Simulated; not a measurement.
Frozen normal mode in K3GaF6

Computed with DFT PBE, scalar-relativistic, plane waves, PAW. Cutoff 420 eV, Γ-centred 6×6×6 k-points, Gaussian smearing of 0.05 eV. No spin polarisation. Energies are free energies at this smearing, counted from the undisturbed cell; pressure is positive in compression.

The starting cell (relaxed at this level; it needn't be the usual structure):

```
CELL_PARAMETERS angstrom
0.00000 4.43310 4.43310
4.43310 0.00000 4.43310
4.43310 4.43310 0.00000
ATOMIC_POSITIONS crystal
K 0.25000 0.25000 0.25000
K 0.75000 0.75000 0.75000
K 0.00000 0.00000 0.00000
Ga 0.50000 0.50000 0.50000
F 0.71689 0.28311 0.28311
F 0.28311 0.71689 0.28311
F 0.28311 0.71689 0.71689
F 0.71689 0.28311 0.71689
F 0.28311 0.28311 0.71689
F 0.71689 0.71689 0.28311
```

A zone-centre mode of this cell is frozen in: each atom moves by x times its row below, so x is the largest displacement.
```
atom ux uy uz
  K1   0.000   0.000  -0.173
  K2   0.000   0.000   0.173
  K3   0.000   0.000   0.000
 Ga4   0.000   0.000   0.000
  F5   0.000  -1.000   0.000
  F6  -1.000   0.000   0.000
  F7   0.000   1.000   0.000
  F8   1.000   0.000   0.000
  F9   0.000   0.000   0.000
 F10   0.000   0.000   0.000
```

```csv
x (Å),ΔE (meV/cell),force along the mode (eV/Å),gap on the mesh (eV)
-0.1200,127.4,2.16,5.69
-0.0600,31.5,1.05,5.78
0.0000,0.0,0.00,5.81
0.0150,2.0,-0.26,5.81
0.0300,7.9,-0.52,5.80
0.0450,17.7,-0.79,5.79
0.0750,49.3,-1.32,5.76
0.0900,71.2,-1.60,5.74
0.1050,97.2,-1.87,5.72
```

By symmetry 0.1200 repeats -0.1200, -0.0900 repeats 0.0900, 0.0600 repeats -0.0600, -0.0300 repeats 0.0300 in energy, with the opposite slope along the path.

Cost: 9 runs of about 2.8 core-minutes in all, on Arm Neoverse V2 (shared hosts).